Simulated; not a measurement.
# Formation energy of Th3Mg

Computed with an electronic-structure code (plane waves, PAW, 420 eV cutoff): PBEsol, scalar-relativistic, no spin polarisation, 10×10×10 k-mesh, Gaussian smearing of 0.05 eV. The datasets are the program's generated set soft_2.

The chain of runs began from a structure of the Materials Project database, expanded in volume; all values here are this work's own. Such entries can be computed or ordered models and not known phases.

Symmetry: I4/mmm, No. 139, tetragonal system. The conventional cell has a = 4.852 Å, b = 4.852 Å, c = 9.895 Å, α = 90.00°, β = 90.00°, γ = 90.00°. Mg (site symmetry 4/mmm) has 12 Th at 3.43 to 3.46 Å as nearest neighbours. Around Th (site symmetry 4/mmm) lie 4 Mg at 3.43 Å and 8 Th at 3.46 Å. Th (site symmetry -4m2) is surrounded by 8 Th at 3.43 to 3.46 Å and 4 Mg at 3.46 Å. (Neighbours are counted to 15 % beyond the shortest distance.)

The elements were computed in their standard states with the same datasets, cutoff and functional (metals past bismuth relaxed, though not below 94.5 % of their measured volumes, the rest of the way estimated from pressure and bulk modulus). Total energies depend on the potentials used, so only differences within one code and one set of settings carry meaning.

Energy of the relaxed cell (4 atoms, smearing extrapolated to zero): -41080.129 eV. Elements, in eV/atom: Mg -1912.049, Th -13056.138.

Task: What is the formation energy?

Result: [-41080.129 − (1 × -1912.049 + 3 × -13056.138)] / 4 = 0.08 eV/atom, or 8 kJ per mole of atoms.

The value is for 0 K, without zero-point energy. A positive value means that this structure is unstable even against the elements at this level.

No spin–orbit coupling, a notable omission for heavy elements.

Cost: the PBEsol single point behind this (4 atoms in its input) took 44 s of wall time on 4 threads (processor not recorded). Launch command: `dft run input.yaml --threads 4 --pin off --max-ram 4096MiB --backend cpu --events-out ev --progress --plain --runs-dir out`. The program was a development build.
